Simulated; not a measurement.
The relaxed structure here is a generated cell of MgB2: the first start was made by placing the elements on the sites of a structure type, and the end was not matched to a known phase here, so it may be hypothetical. Known forms of MgB2 include space group No. 191.

A relaxed structure of MgB₂. Space group C2/c (No. 15). Method: PBEsol (plane waves to 420 eV, PAW, scalar-relativistic).

Space group C2/c (No. 15); a = 5.4348 Å, b = 3.0999 Å, c = 15.0616 Å, α = γ = 90.00°, β = 98.49°

| atom | site | symmetry | x | y | z |
|---|---|---|---|---|---|
| B | 8f | 1 | 0.2562 | 0.4282 | 0.0517 |
| B | 8f | 1 | 0.0720 | 0.4389 | 0.4479 |
| Mg | 8f | 1 | 0.1290 | 0.0579 | 0.6637 |
(The calculation used a cell of 12 atoms; values per cell refer to that cell.)

| Property | Value |
|---|---|
| Volume per atom | 10.46 Å³ |
| Band gap | zero (metallic) |
| Density of states at the Fermi level | about 0.18 states/eV/atom (0.05 eV Fermi–Dirac broadening, 17×17×4 k-mesh) |
| Shortest distances | B–B 1.78 Å; B–Mg 2.42 Å; Mg–Mg 3.10 Å |
| k-mesh | 17×17×4 |

Band energies at high-symmetry points (eV from the Fermi level; labels of this space group; no spin-orbit coupling), from −5 eV up to 5.0 eV:

```
point                                                                                   energies
-----  -----------------------------------------------------------------------------------------
Γ                  -4.77 -3.22 -2.31 -2.31 -1.53 -1.52 -1.44 -1.39 0.24 1.03 1.04 2.73 3.36 3.36
C                         -4.30 -4.21 -2.27 -2.09 -1.04 -0.99 0.88 1.30 1.34 2.01 2.15 2.46 3.76
C2                        -4.30 -4.21 -2.27 -2.09 -1.04 -0.99 0.88 1.30 1.34 2.01 2.15 2.46 3.76
Y2       -4.33 -4.32 -3.06 -2.83 -2.66 -2.59 -1.08 -0.98 0.33 0.48 0.68 0.93 3.53 3.58 4.38 4.80
M2     -4.32 -4.32 -3.03 -3.03 -2.53 -2.53 -0.84 -0.84 -0.22 -0.22 1.39 1.39 3.59 3.59 4.01 4.01
D                    -4.27 -4.27 -2.23 -2.23 -0.96 -0.96 1.20 1.20 1.42 1.42 2.36 2.36 4.72 4.72
D2                   -4.27 -4.27 -2.23 -2.23 -0.96 -0.96 1.20 1.20 1.42 1.42 2.36 2.36 4.72 4.72
A                  -3.99 -3.99 -2.31 -2.31 -1.53 -1.53 -1.43 -1.43 1.02 1.02 1.37 1.37 3.36 3.36
```

No spin polarisation in the result.

The run could not lose the symmetry of its start: the end is stationary, and may be a saddle point rather than a minimum.

It was reached from a disturbed copy of a C2/m (No. 12) cell, against which it lies -0.01 eV/atom.
